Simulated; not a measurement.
GaGeTe:
```
CELL_PARAMETERS angstrom
      2.02653     1.17002    11.73983
     -2.02653     1.17002    11.73983
      0.00000    -2.34003    11.73983
ATOMIC_POSITIONS crystal
  Ga 0.25315 0.25315 0.25315
  Ga 0.74685 0.74685 0.74685
  Ge 0.32203 0.32203 0.32203
  Ge 0.67797 0.67797 0.67797
  Te 0.11588 0.11588 0.11588
  Te 0.88412 0.88412 0.88412
```

Relaxed with r²SCAN+D4.

Q: Give charges and volumes of the independent atoms from Bader basins, plane-wave PAW r²SCAN+D4.

A: 

```
atom  Bader charge (e)  Bader volume (Å³)
----  ----------------  -----------------
Ga1              +0.57               18.6
Ge3              -0.07               24.1
Te5              -0.50               40.9
```

Space group R-3m. The first step of the workflow began from a Materials Project structure, measured or hypothetical; the Crystallography Open Database copy checked does not list it. Whether it is the stable phase at ambient conditions was not checked. The cell was relaxed with r²SCAN+D4 under the symmetry of its start; its stability against distortions is not shown here. Spin–orbit coupling is left out wherever it is not named.

Potentials: the later of the program's two PAW sets.
